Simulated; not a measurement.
# Collinear states of VPt3

Theory: DFT r2SCAN, scalar-relativistic, plane waves, PAW.

```
V Pt
1.0
     3.87000    0.00000    0.00000
     0.00000    3.87000    0.00000
     0.00000    0.00000    3.87000
V Pt
1 3
Direct
  0.00000 0.00000 0.00000
  0.00000 0.50000 0.50000
  0.50000 0.00000 0.50000
  0.50000 0.50000 0.00000
```

| Item | Value |
| --- | --- |
| plane-wave cutoff | 500 eV |
| Γ-centred k-mesh | 12×12×12 |
| occupation rule | Gaussian smearing, 0.1 eV |
| list of starting moments (μB, in atom order) | 2 0 0 0 |
| check for lower electronic states after the SCF | off |

A propagation vector, in units of the reciprocal vectors, doubles the cell, which takes an equally dense mesh. r2SCAN tends to overstate moments in metals. Site moments are spin moments in atom-centred spheres that scale with the neighbour distance. The states are those that the runs reached from these starts; a lower one can exist.

Task: Starts tried: no spin; ferromagnetic; antiferromagnetic, doubled cell, propagation vector (1/2, 1/2, 1/2). Which state comes out lowest, and what are the moments?

Result: The lowest state is ferromagnetic, reached from the start “ferromagnetic”, with site moments (μB) V +1.67, Pt -0.12 (×3).

```
                                                              start ends energy above lowest (meV/atom) site moments (μB) gap on mesh (eV) P (GPa)
                                                            no spin non-magnetic                             104          none over 0.05             metal      3.4
                                                      ferromagnetic ferromagnetic                            0.00  V +1.67, Pt -0.12 (×3) metal      5.9
antiferromagnetic, doubled cell, propagation vector (1/2, 1/2, 1/2) antiferromagnetic                            12.2        V +1.76, V -1.76             metal      6.1
```

Cost: 3 runs of about 3.6 core-minutes in all, on Intel Xeon (Skylake/Cascade Lake) (shared hosts).